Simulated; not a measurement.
A run. Input:

Input:
```yaml
crystal:
  lattice:
    - [6.2640611474, 0.0, 0.0]
    - [0.0, 3.7977980983, 0.0]
    - [0.0, 0.0, 7.2473458361]
  atoms:
    - { symbol: Ti, position: [0.0212454683, 0.25, 0.1847985673] }
    - { symbol: Ti, position: [0.9787545317, 0.75, 0.8152014327] }
    - { symbol: Ti, position: [0.4787545317, 0.75, 0.6847985673] }
    - { symbol: Ti, position: [0.5212454683, 0.25, 0.3152014327] }
    - { symbol: Cu, position: [0.1523439442, 0.25, 0.5671398472] }
    - { symbol: Cu, position: [0.8476560558, 0.75, 0.4328601528] }
    - { symbol: Cu, position: [0.3476560558, 0.75, 0.0671398472] }
    - { symbol: Cu, position: [0.6523439442, 0.25, 0.9328601528] }
    - { symbol: Ge, position: [0.7631618919, 0.25, 0.6169007821] }
    - { symbol: Ge, position: [0.2368381081, 0.75, 0.3830992179] }
    - { symbol: Ge, position: [0.7368381081, 0.75, 0.1169007821] }
    - { symbol: Ge, position: [0.2631618919, 0.25, 0.8830992179] }
kpoints:
  mp_grid: { grid: [7, 11, 6] }
hamiltonian:
  xc: r2scan
  pseudopotentials: { kind: paw }
scf:
  occupations: { method: gaussian, width: 0.05 }
relax:
  f_tol: 0.01
  max_steps: 60
  cell: { stress_tol: 0.015 }
output: { eigenvalues: true }
```

Output (shortened):

```
Pseudopotential: Ti, paw, valence charge 12
Pseudopotential: Cu, paw, valence charge 19
Pseudopotential: Ge, paw, valence charge 14
Functional definition: r2SCAN
Crystal: 12 atoms, lattice volume = 172.412 Å³
Basis set: ecut = 500 eV, 4369 PW (Γ), exchange–correlation on 192×120×216 points (64 copies of the dense FFT grid, shifted against one another)
Bands: 108, of which v1, the nominal top of the filled ones, is band 90 counted from 1 (89 counted from 0)
Symmetry: 8 space group operations
Space group: Pnma (ITA 62), of the structure as read, at distance tolerance 5.6e-5 Å
k-points: 96 of 462
SCF 1 converged in 10 iterations: F = -53759.649131 eV  dr2 = 9.71e-8
relax step   1: F+E_penalty+E_count = -53759.64913149 eV  Δ(F+E_penalty+E_count) = +0.000e0 eV  max|allowed force component| = 6.794e-3 eV/Å  Δτ_max = 0.0000 Å  P = -0.007 GPa  Ω = 172.412 Å³  (10 SCF iters, dr2 threshold 1.00e-7 eV, accepted)
Crystal: 12 atoms, lattice volume = 172.378 Å³
SCF 2 converged in 8 iterations: F = -53759.649254 eV  dr2 = 2.24e-9
relax step   2: F+E_penalty+E_count = -53759.64925408 eV  Δ(F+E_penalty+E_count) = -1.226e-4 eV  max|allowed force component| = 5.866e-3 eV/Å  Δτ_max = 0.0025 Å  P = +0.017 GPa  Ω = 172.378 Å³  energy of the carried Pulay correction = +2.038e-5 eV  (8 SCF …
Crystal: 12 atoms, lattice volume = 172.389 Å³
SCF 3 converged in 9 iterations: F = -53759.649301 eV  dr2 = 2.78e-10
relax step   3: F+E_penalty+E_count = -53759.64930066 eV  Δ(F+E_penalty+E_count) = -4.658e-5 eV  max|allowed force component| = 4.398e-3 eV/Å  Δτ_max = 0.0017 Å  P = +0.006 GPa  Ω = 172.389 Å³  energy of the carried Pulay correction = +1.399e-5 eV  (9 SCF …
Crystal: 12 atoms, lattice volume = 172.394 Å³
Basis set: ecut = 500 eV, 4365 PW (Γ), exchange–correlation on 192×120×216 points (64 copies of the dense FFT grid, shifted against one another)
SCF 4 converged in 9 iterations: F = -53759.649333 eV  dr2 = 5.65e-10
relax step   4: F+E_penalty+E_count = -53759.64933273 eV  Δ(F+E_penalty+E_count) = -3.207e-5 eV  max|allowed force component| = 1.812e-3 eV/Å  Δτ_max = 0.0024 Å  P = -0.002 GPa  Ω = 172.394 Å³  energy of the carried Pulay correction = +1.032e-5 eV  (9 SCF …
Crystal: 12 atoms, lattice volume = 172.394 Å³
SCF 5 converged in 7 iterations: F = -53759.649328 eV  dr2 = 1.54e-12
relax step   5: F+E_penalty+E_count = -53759.64932800 eV  Δ(F+E_penalty+E_count) = +4.734e-6 eV  max|allowed force component| = 1.810e-3 eV/Å  Δτ_max = 0.0000 Å  P = -0.002 GPa  Ω = 172.394 Å³  stress off target by 9.22e-3 GPa  SCF on the basis re-selected at …
SCF converged after 7 iterations
Stability not checked: this state was not tested for a lower state beside it, because too few of the mixer's solves of this state at the end of the SCF gave a …
Free energy (F): -53759.649328 eV
Harris-Foulkes:  -53759.649328 eV  (|F-HF|=7.28e-12)
Internal energy: -53759.641923 eV  (E = F + TS)
E sigma→0 (E₀):  -53759.645625 eV
Entropy (-TS):   -0.007405 eV (-0.617 meV/atom)
Fermi energy:    15.191935 eV
--- Per-component energies (eV) ---
  E_band       = -2584.331278
  E_kinetic    = 2740.834612
  E_local      = -29930.104821  (includes V_loc(G=0)·N_el)
  E_nonlocal   = 3285.686220
  E_hartree    = 13260.871130
  E_xc         = -993.066249
  E_vxc        = -1317.137590  (∫ρ·V_xc dr)
  E_paw        = -19069.103111  (= ΣΔE_a)
  E_vpaw       = -3974.652655  (= ΣTr[D̂ρ^β])
  E_aug_tail   = 0.001012  (compensation charges beyond the density's cutoff)
  E_vtau       = 89.299575  (kinetic-family band-sum trace: ∫τ·v_τ [+ j·A + Jᵃ·Aᵃ] dr)
  E_ewald      = -23048.199391
  E_core_change = -6.561324  (= ΣΔE_core)
  E_smearing   = -0.007405  (= −TS)
  E_closure    =  0.000000  (closes the sum)
  Σ components = -53759.649328   (vs F -53759.649328, Δ=0.00e0)
--- Forces (eV/Å), atoms counted from 1 ---
  atom   1  Ti    -0.00020865     0.00000000    -0.00076086
  atom   2  Ti     0.00020865     0.00000000     0.00076086
  atom   3  Ti     0.00020865     0.00000000    -0.00076086
  atom   4  Ti    -0.00020865     0.00000000     0.00076086
  atom   5  Cu     0.00107231     0.00000000    -0.00093296
  atom   6  Cu    -0.00107231     0.00000000     0.00093296
  atom   7  Cu    -0.00107231     0.00000000    -0.00093296
  atom   8  Cu     0.00107231     0.00000000     0.00093296
  atom   9  Ge     0.00181010     0.00000000    -0.00118561
  atom  10  Ge    -0.00181010     0.00000000     0.00118561
  atom  11  Ge    -0.00181010     0.00000000    -0.00118561
  atom  12  Ge     0.00181010     0.00000000     0.00118561
  max |Σ_I F_I| component: 1.32e-17 eV/Å
--- Stress (GPa, compression-positive) ---
        0.005929       0.000000       0.000000
        0.000000      -0.003167       0.000000
        0.000000       0.000000      -0.009224
  P = ⅓ Tr σ = -0.0022 GPa (-0.022 kbar)
--- Band table (eV; the first three rows and the last of 96) ---
  k-point 0: bands = ["-102.1495", "-102.1495", "-102.1487", "-102.1487", "-58.0195", "-58.0194", "-58.0193", "-58.0193", "-57.9651", "-57.9651", "-57.9593", "-57.9593", "-57.9100", "-57.9100", "-57.9035", "-57.9034", "-44.3992", "-44.3900", "-44.3884", …
  k-point 1: bands = ["-102.1495", "-102.1495", "-102.1487", "-102.1487", "-58.0195", "-58.0194", "-58.0193", "-58.0193", "-57.9651", "-57.9651", "-57.9593", "-57.9593", "-57.9100", "-57.9100", "-57.9035", "-57.9034", "-44.3988", "-44.3918", "-44.3866", …
  k-point 2: bands = ["-102.1495", "-102.1495", "-102.1487", "-102.1487", "-58.0195", "-58.0194", "-58.0193", "-58.0193", "-57.9651", "-57.9651", "-57.9593", "-57.9593", "-57.9100", "-57.9100", "-57.9034", "-57.9034", "-44.3978", "-44.3942", "-44.3843", …
  k-point 95: bands = ["-102.1491", "-102.1491", "-102.1490", "-102.1490", "-58.0194", "-58.0194", "-58.0194", "-58.0194", "-57.9631", "-57.9631", "-57.9623", "-57.9623", "-57.9069", "-57.9069", "-57.9060", "-57.9060", "-44.3892", "-44.3892", "-44.3866", …
--- Relaxed structure (4 steps of the walk, 4 accepted, 1 SCFs on fresh bases) ---
  F+E_penalty+E_count = -53759.64932800 eV   max|allowed force component| = 1.810e-3 eV/Å   (the final SCF, on the basis selected at the relaxed cell)
  cell:  # Å, volume = 172.3943 Å³
    - [6.259359546740641, 0.0, 0.0]
    - [0.0, 3.802954146511059, 0.0]
    - [0.0, 0.0, 7.242223032882885]
  atoms:
    - { symbol: Ti, position: [0.021098997821825113, 0.24999999999999997, 0.18558804558583664] }
    - { symbol: Ti, position: [0.9789010021781749, 0.75, 0.8144119544141634] }
    - { symbol: Ti, position: [0.47890100217817483, 0.75, 0.6855880455858366] }
    - { symbol: Ti, position: [0.5210989978218251, 0.24999999999999997, 0.3144119544141635] }
    - { symbol: Cu, position: [0.15274204315828493, 0.24999999999999997, 0.5673776314687307] }
    - { symbol: Cu, position: [0.8472579568417151, 0.75, 0.43262236853126934] }
    - { symbol: Cu, position: [0.34725795684171495, 0.75, 0.0673776314687307] }
    - { symbol: Cu, position: [0.6527420431582848, 0.24999999999999997, 0.9326223685312695] }
    - { symbol: Ge, position: [0.7628893687925719, 0.24999999999999997, 0.6162738564746038] }
    - { symbol: Ge, position: [0.23711063120742815, 0.75, 0.3837261435253964] }
    - { symbol: Ge, position: [0.737110631207428, 0.75, 0.11627385647460367] }
    - { symbol: Ge, position: [0.26288936879257185, 0.24999999999999997, 0.8837261435253966] }
```

Cost: roughly 28 core-minutes on shared cores.

The workflow started from a Materials Project entry (that database holds measured and hypothetical structures alike); the Crystallography Open Database copy checked does not list it. Whether it is the stable phase at ambient conditions was not checked. Symmetry was held in the r²SCAN relaxation; its stability against distortions is not shown here. No spin polarisation was allowed. Scalar-relativistic: spin–orbit coupling is off unless named, which matters more the heavier the elements.

Potentials: the later of the program's two PAW sets.

The program is a plane-wave DFT code.
